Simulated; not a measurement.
Input:

Input:
```yaml
crystal:
  lattice:
    - [3.5633735006, 0.0, 0.0]
    - [-1.7816867503, 3.0859719747, 0.0]
    - [0.0, 0.0, 14.7387638299]
  atoms:
    - { symbol: Te, position: [0.3333333333, 0.6666666667, 0.6285852091] }
    - { symbol: Te, position: [0.6666666667, 0.3333333333, 0.3714147909] }
    - { symbol: Te, position: [0.6666666667, 0.3333333333, 0.1285852091] }
    - { symbol: Te, position: [0.3333333333, 0.6666666667, 0.8714147909] }
    - { symbol: Mo, position: [0.3333333333, 0.6666666667, 0.25] }
    - { symbol: Mo, position: [0.6666666667, 0.3333333333, 0.75] }
kpoints:
  mp_grid: { grid: [9, 9, 2] }
  band_path:
    path:
      - [[0.0, 0.0, 0.0], [0.5, 0.0, 0.0], [0.3333333333, 0.3333333333, 0.0], [0.0, 0.0, 0.0], [0.0, 0.0, 0.5], [0.5, 0.0, 0.5], [0.3333333333, 0.3333333333, 0.5], [0.0, 0.0, 0.5]]  # Γ-M-K-Γ-A-L-H-A
      - [[0.5, 0.0, 0.5], [0.5, 0.0, 0.0]]  # L-M
      - [[0.3333333333, 0.3333333333, 0.5], [0.3333333333, 0.3333333333, 0.0]]  # H-K
      - [VBM, CBM]
    npoints: 12
hamiltonian:
  xc: r2scan
  pseudopotentials: { paw: { folder: ./paw }, kind: paw }
scf:
  n_extra_bands: 12
  convergence: { dr2_threshold: 0.0000000001 }
  occupations: { method: fixed }
checkpoint: { write: static.run }
output:
  forces: true
  stress: true
  eigenvalues: true
  cutoff_correction: 700 eV
  dos:
    e_range: [-15.0, 12.0]
    de: 0.05
    nscf_kmesh: { grid: [14, 14, 3] }
    projected: { site_lists: { cell: [Mo, Te] } }
```

Output (shortened):

```
Pseudopotential: Te, paw, valence charge 16
Pseudopotential: Mo, paw, valence charge 14
Functional definition: r2SCAN
Crystal: 6 atoms, lattice volume = 162.074 Å³
Basis set: ecut = 500 eV, 4145 PW (Γ), exchange–correlation on 108×108×432 points (64 copies of the dense FFT grid, shifted against one another)
Bands: 58, of which v1, the nominal top of the filled ones, is band 46 counted from 1 (45 counted from 0)
Symmetry: 24 space group operations
Space group: P63/mmc (ITA 194), of the structure as read, at distance tolerance 5.5e-5 Å
k-points: 24 of 162
SCF iter   1: F=—  HF=-37917.918980 eV  |F-HF|=—  |Δ(HF+E_count)|=         —  Δρ=5.66e-2  dr2=8.03e0  dr2_τ=3.36e-1  ethr=3.10e-3  ⟨swp⟩=4.9  Hψ=4536  notcnv=0  defer=201
preconditioner: auto → Resta (q_TF=auto, 2.483 Å⁻¹)
SCF iter   2: F=—  HF=-37916.952253 eV  |F-HF|=—  |Δ(HF+E_count)|=   9.67e-1  Δρ=2.22e-2  dr2=2.93e0  dr2_τ=4.71e-1  ethr=3.10e-3  ⟨swp⟩=3.0  Hψ=2495  notcnv=0  defer=213
SCF iter   3: F=—  HF=-37916.702119 eV  |F-HF|=—  |Δ(HF+E_count)|=   2.50e-1  Δρ=1.42e-2  dr2=4.13e-1  dr2_τ=7.43e-3  ethr=3.10e-3  ⟨swp⟩=2.0  Hψ=1552  notcnv=0  defer=197
SCF iter   4: F=—  HF=-37916.688049 eV  |F-HF|=—  |Δ(HF+E_count)|=   1.41e-2  Δρ=2.43e-3  dr2=1.45e-2  dr2_τ=1.02e-3  ethr=4.49e-4  ⟨swp⟩=2.3  Hψ=2060  notcnv=0  defer=218
SCF iter   5: F=—  HF=-37916.690457 eV  |F-HF|=—  |Δ(HF+E_count)|=   2.41e-3  Δρ=8.11e-4  dr2=1.53e-3  dr2_τ=1.02e-4  ethr=1.58e-5  ⟨swp⟩=3.0  Hψ=2180  notcnv=0  defer=237
SCF iter   6: F=—  HF=-37916.690659 eV  |F-HF|=—  |Δ(HF+E_count)|=   2.02e-4  Δρ=2.79e-4  dr2=1.62e-4  dr2_τ=1.51e-5  ethr=1.66e-6  ⟨swp⟩=2.0  Hψ=1900  notcnv=0  defer=238
SCF iter   7: F=—  HF=-37916.690667 eV  |F-HF|=—  |Δ(HF+E_count)|=   7.65e-6  Δρ=8.36e-5  dr2=1.53e-5  dr2_τ=5.42e-7  ethr=1.76e-7  ⟨swp⟩=2.0  Hψ=1565  notcnv=0  defer=187
SCF iter   8: F=—  HF=-37916.690671 eV  |F-HF|=—  |Δ(HF+E_count)|=   4.17e-6  Δρ=1.51e-5  dr2=5.21e-7  dr2_τ=4.58e-8  ethr=1.66e-8  ⟨swp⟩=2.0  Hψ=1796  notcnv=0  defer=121
SCF iter  13: F=-37916.690792 eV  HF=-37916.690792 eV  |F-HF|=0.00e0  |Δ(HF+E_count)|=    0.00e0  Δρ=6.29e-8  dr2=1.20e-11  dr2_τ=7.23e-13  ethr=1.00e-12  ⟨swp⟩=4.0  Hψ=3544  notcnv=0
SCF 1 converged in 13 iterations: F = -37916.690792 eV  dr2 = 1.20e-11
NSCF: frozen V_eff on 28 k-points
NSCF: frozen V_eff on 28 k-points
NSCF: frozen V_eff on 28 k-points
NSCF: frozen V_eff on 28 k-points
NSCF: frozen V_eff on 18 k-points
NSCF: frozen V_eff on 6 k-points
NSCF: frozen V_eff on 19 k-points
NSCF: frozen V_eff on 9 k-points
NSCF: frozen V_eff on 19 k-points
NSCF: frozen V_eff on 3 k-points
NSCF: frozen V_eff on 13 k-points
NSCF: frozen V_eff on 7 k-points
NSCF: frozen V_eff on 5 k-points
NSCF: frozen V_eff on 13 k-points
NSCF: frozen V_eff on 4 k-points
NSCF: frozen V_eff on 124 k-points
NSCF: frozen V_eff on 48 k-points
SCF converged after 13 iterations
Free energy (F): -37916.690792 eV
Harris-Foulkes:  -37916.690792 eV  (|F-HF|=0.00e0)
Internal energy: -37916.690792 eV  (E = F + TS)
E sigma→0 (E₀):  -37916.690792 eV
Estimated correction to a cutoff of 700 eV: -0.005457 eV
Fermi energy:    10.930183 eV
--- Per-component energies (eV) ---
  E_band       = -1338.837298
  E_kinetic    = 1530.157631
  E_local      = -9995.331393  (includes V_loc(G=0)·N_el)
  E_nonlocal   = 564.218315
  E_hartree    = 4694.220859
  E_xc         = -793.192084
  E_vxc        = -922.927392  (∫ρ·V_xc dr)
  E_paw        = -25243.052778  (= ΣΔE_a)
  E_vpaw       = -1961.767230  (= ΣTr[D̂ρ^β])
  E_aug_tail   = 0.000130  (compensation charges beyond the density's cutoff)
  E_vtau       = 58.370775  (kinetic-family band-sum trace: ∫τ·v_τ [+ j·A + Jᵃ·Aᵃ] dr)
  E_ewald      = -8674.408565
  E_core_change = 0.697092  (= ΣΔE_core)
  E_smearing   =  0.000000  (= −TS)
  E_closure    = 0.000000  (closes the sum)
  Σ components = -37916.690792   (vs F -37916.690792, Δ=0.00e0)
  [band-id]    e_kinetic+e_local+e_nonlocal+2·e_hartree+e_vxc+e_vpaw+e_augmentation_tail+e_vtau = -1338.837446   (vs E_band -1338.837298, Δ=-1.48e-4)
--- Forces (eV/Å), atoms counted from 1 ---
  atom   1  Te     0.00000000     0.00000000    -0.00040308
  atom   2  Te     0.00000000     0.00000000     0.00040308
  atom   3  Te     0.00000000     0.00000000    -0.00040308
  atom   4  Te     0.00000000     0.00000000     0.00040308
  atom   5  Mo     0.00000000     0.00000000     0.00000000
  atom   6  Mo     0.00000000     0.00000000     0.00000000
  max |Σ_I F_I| component: 1.39e-17 eV/Å
--- Stress (GPa, compression-positive) ---
       -0.002588       0.000000       0.000000
        0.000000      -0.002588       0.000000
        0.000000       0.000000       0.002788
  P = ⅓ Tr σ = -0.0008 GPa (-0.008 kbar)
--- Band table (eV; the first three rows and the last of 24) ---
  k-point 0: bands = ["-51.7906", "-51.7906", "-26.5320", "-26.5320", "-26.5319", "-26.5319", "-26.5132", "-26.5132", "-26.5131", "-26.5131", "-26.4578", "-26.4578", "-26.4574", "-26.4574", "-26.4438", "-26.4438", "-26.4434", "-26.4434", "-26.4293", …
  k-point 1: bands = ["-51.7906", "-51.7906", "-26.5320", "-26.5320", "-26.5320", "-26.5320", "-26.5132", "-26.5132", "-26.5132", "-26.5132", "-26.4576", "-26.4576", "-26.4576", "-26.4576", "-26.4436", "-26.4436", "-26.4436", "-26.4436", "-26.4290", …
  k-point 2: bands = ["-51.7896", "-51.7896", "-26.5301", "-26.5300", "-26.5293", "-26.5292", "-26.5162", "-26.5161", "-26.5108", "-26.5108", "-26.4590", "-26.4586", "-26.4583", "-26.4580", "-26.4479", "-26.4475", "-26.4440", "-26.4436", "-26.4283", …
  k-point 23: bands = ["-51.7809", "-51.7809", "-26.5431", "-26.5431", "-26.5143", "-26.5143", "-26.5016", "-26.5016", "-26.5008", "-26.5008", "-26.4808", "-26.4808", "-26.4637", "-26.4637", "-26.4494", "-26.4494", "-26.4491", "-26.4491", "-26.4240", …
```

Cost: roughly 3.0 core-minutes on shared cores.

Space group P6_3/mmc. Symmetry was held in the r²SCAN relaxation. No spin polarisation was allowed. A crystal of weakly bound layers computed without a dispersion correction: the cell and the soft elastic constants depend strongly on that. Scalar-relativistic: spin–orbit coupling is off unless named, which matters more the heavier the elements.

Potentials: the earlier of the program's two PAW sets. The files were generated under PBE; for other functionals the program regenerates the frozen cores, and for LDA and PBEsol the local potential too.

The program is a plane-wave DFT code.
